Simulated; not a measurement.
Si (diamond, Fd-3m) at seven volumes, the unnamed program at the PBE level (PAW), scaled uniformly. One row is withheld.

```json
[
 {"V (Å³/atom)": "18.619", "P (GPa)": "10.24", "gap on the k-mesh (eV)": "0.44"},
 {"V (Å³/atom)": "19.233", "P (GPa)": "6.28", "gap on the k-mesh (eV)": "0.50"},
 {"V (Å³/atom)": "19.846", "P (GPa)": "?", "gap on the k-mesh (eV)": "?"},
 {"V (Å³/atom)": "20.460", "P (GPa)": "0.00", "gap on the k-mesh (eV)": "0.62"},
 {"V (Å³/atom)": "21.074", "P (GPa)": "-2.46", "gap on the k-mesh (eV)": "0.67"},
 {"V (Å³/atom)": "21.688", "P (GPa)": "-4.55", "gap on the k-mesh (eV)": "0.72"},
 {"V (Å³/atom)": "22.302", "P (GPa)": "-6.33", "gap on the k-mesh (eV)": "0.77"}
]
```

Question: Fit the shown pressures and predict the withheld one.

Answer: P = (3/2)B₀(x^(7/2) − x^(5/2))[1 + (3/4)(B′ − 4)(x − 1)] with x = (V₀/V)^(2/3). Least squares on the six rows gives V₀ = 20.461 Å³/atom, B₀ = 88.5 GPa, B′ = 4.32. At V = 19.846, x = 1.0206 and P = 2.89 GPa. The run itself gave 2.89 GPa.

Question: Do the same for the gap.

Answer: A parabola in y = ln(V/V₀) gives E_g = 0.62 + (1.8)y + (-1)y² eV; at y = -0.0305 that is 0.56 eV. The run gave 0.57 eV.

The PBE relaxation kept the symmetry of its start.

Potentials: the later of the program's two PAW sets.
